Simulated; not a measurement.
BP:
```yaml
crystal:
  lattice:
    - [3.15843, 0.00000, 0.00000]
    - [-1.57921, 2.73528, 0.00000]
    - [0.00000, 0.00000, 5.24156]
  atoms:
    - { symbol: B, position: [0.66667, 0.33333, 0.50048] }
    - { symbol: B, position: [0.33333, 0.66667, 0.00048] }
    - { symbol: P, position: [0.66667, 0.33333, 0.87452] }
    - { symbol: P, position: [0.33333, 0.66667, 0.37452] }
```

Cartesian axes are those of the cell as given.

Question: Give the high-frequency dielectric tensor and the Born effective charge tensors of the independent atoms from DFPT, LDA in a plane-wave PAW code.

Answer: 
ε∞:
```
8.98  0.00  0.00
0.00  8.98  0.00
0.00  0.00  9.60
```
Z* of atom 1 (B), rows: field, columns: displacement, in e:
```
-0.66   0.00   0.00
 0.00  -0.66   0.00
 0.00   0.00  -0.67
```
Z* of atom 3 (P), rows: field, columns: displacement, in e:
```
0.66  0.00  0.00
0.00  0.66  0.00
0.00  0.00  0.67
```

Space group P6_3mc (wurtzite). The workflow started from a Materials Project entry (that database holds measured and hypothetical structures alike); the Crystallography Open Database copy checked does not list it. It is not the phase usual at ambient conditions (space group No. 216). The cell was relaxed with LDA under the symmetry of its start; its stability against distortions is not shown here.

Potentials: the earlier of the program's two PAW sets. The files were generated under PBE; for other functionals the program regenerates the frozen cores, and for LDA and PBEsol the local potential too.
